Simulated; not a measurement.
## SrO as a free-standing sheet: computed properties

SrO:
```
CELL_PARAMETERS angstrom
      3.58076     0.00000     0.00000
      0.00000     3.58076     0.00000
      0.00000     0.00000    31.00000
ATOMIC_POSITIONS crystal
  Sr 0.00000 0.50000 0.45843
  O  0.50000 0.00000 0.46166
  O  0.00000 0.50000 0.53834
  Sr 0.50000 0.00000 0.54157
```
Free-standing layer in the xy plane with vacuum along z and no interaction between images.

Method: DFT-PBE with PAW potentials. Lattice and atoms are relaxed at this level; other levels are named.

### Structure

```json
{
 "In-plane lattice": "a = 3.581 Å",
 "distance_between_the_outermost_nuclei": "2.58 Å"
}
```

### Electronic structure

```json
{
  "band_gap": "2.04 eV (direct)",
  "valence_band_maximum": "at Γ",
  "conduction_band_minimum": "at Γ",
  "Ionisation potential (Kohn–Sham)": "3.28 eV",
  "Electron affinity (Kohn–Sham)": "1.25 eV",
  "Electron effective mass, in the valley at Γ": "0.82 mₑ",
  "Hole effective mass, in the valley at Γ": "along x or y, band 1: 0.90 mₑ; band 2: 0.45 mₑ (degenerate at Γ and strongly warped: along the diagonals band 1 is much heavier and band 2 lighter)",
  "Electron effective mass with spin–orbit coupling, in the valley at Γ": "0.82 mₑ",
  "Hole effective mass with spin–orbit coupling, in the valley at Γ": "0.59 mₑ",
  "Gap with spin–orbit coupling": "2.01 eV"
}
```

Space group P4/nmm (square). The layer was typed in or built on a layer type; whether it exists free-standing was not checked. The cell was relaxed with PBE under the symmetry of its start; whether a distortion lowers the energy is not shown. Scalar-relativistic: spin–orbit coupling is off unless named, which matters more the heavier the elements.

Potentials: the later of the program's two PAW sets.
